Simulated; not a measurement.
Data sheet: Os (DFT)

Os:
```xyz
1
Lattice="-1.5310 1.5310 1.5310 1.5310 -1.5310 1.5310 1.5310 1.5310 -1.5310" Properties=species:S:1:pos:R:3 pbc="T T T"
Os     0.0000     0.0000     0.0000
```

Space group Im-3m (No. 229), bcc (W type); conventional cell a = b = c = 3.0620 Å, α = β = γ = 90.00°.

Method: PBEsol (plane waves, PAW). Geometry: relaxed at this level of theory. Other levels are named where they apply.

Cell and energy:

- Volume per atom: 14.35 Å³
- Density: 22.01 g/cm³

Electronic structure:

- Electronic character = metallic (no gap)
- Density of states at the Fermi level = 1.3 states/eV per atom (mean over ±0.08 eV)
- Gap with spin–orbit coupling = none (metallic)

Mechanics:

- Bulk modulus (Birch–Murnaghan fit) = 384 GPa
- Pressure derivative B′ = 4.7
- Elastic constants (relaxed ions, GPa) = C11 = 15.7, C12 = 568, C44 = 260
- Mechanical stability = unstable (C has a negative eigenvalue)

The start of the workflow was typed in or built on a structure type; neither database checked (COD, Materials Project) lists it. It is not the phase usual at ambient conditions (space group No. 194). Symmetry was held in the PBEsol relaxation. No spin polarisation was allowed. As this level gives no gap, shear constants depend on the k-mesh and smearing (Fermi–Dirac, 0.1 eV here). Scalar-relativistic: spin–orbit coupling is off unless named, which matters more the heavier the elements.

Potentials: the earlier of the program's two PAW sets. The files were generated under PBE; for other functionals the program regenerates the frozen cores, and for LDA and PBEsol the local potential too.
